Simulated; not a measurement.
A decomposition energy, worked out: La2Hf2O

All numbers below come from DFT PBE, scalar-relativistic, plane waves, PAW. Settings: cutoff 420 eV, Γ-centred meshes spaced at most about 0.3 Å⁻¹, and about 0.25 Å⁻¹ or finer for metals (2π included), Gaussian smearing. No spin polarisation.

Formation energies are uncorrected and refer to the elements' standard structures at the same level (O₂ as a molecule).

All energies are static (0 K, no zero-point motion). Spin–orbit coupling, which can matter for Hf, is left out.

A trial structure of La2Hf2O (reached from: Ho2SeO2 type (P-3m1); relaxed: space group P-3m1 (No. 164), a = 3.490 Å, c = 11.385 Å) has a formation energy of -0.828 eV/atom. At its composition the lowest mixture among the elements and 6 reference phases computed alike (others may be missing) consists of these:

```csv
phase,source,ΔE_f (eV/atom)
La (solid),element,0.000
Hf (solid),element,-0.001
La2O3 (Ia-3),COD,-3.419
```

The lowest database cell of Hf (-0.001) lies slightly below the reference, hence the non-zero entry.

Question: Write the balanced decomposition and find its energy per atom, per formula unit and per mole of formula units.

Answer: Balancing La, Hf and O gives 3 La2Hf2O → 4 La + 6 Hf + La2O3. The left side holds 15 atoms, and the products take 4/15 (La), 6/15 (Hf) and 5/15 (La2O3) of them. The mixture therefore lies at 4/15 × (0.000) + 6/15 × (-0.001) + 5/15 × (-3.419) = -1.140 eV/atom. The reaction energy is -1.140 − (-0.828) = -0.312 eV/atom. Times 5 atoms that is -1.560 eV per La2Hf2O, and times 96.485 it is -151 kJ per mole of La2Hf2O. Decomposition is downhill, so the trial structure is unstable against this mixture.
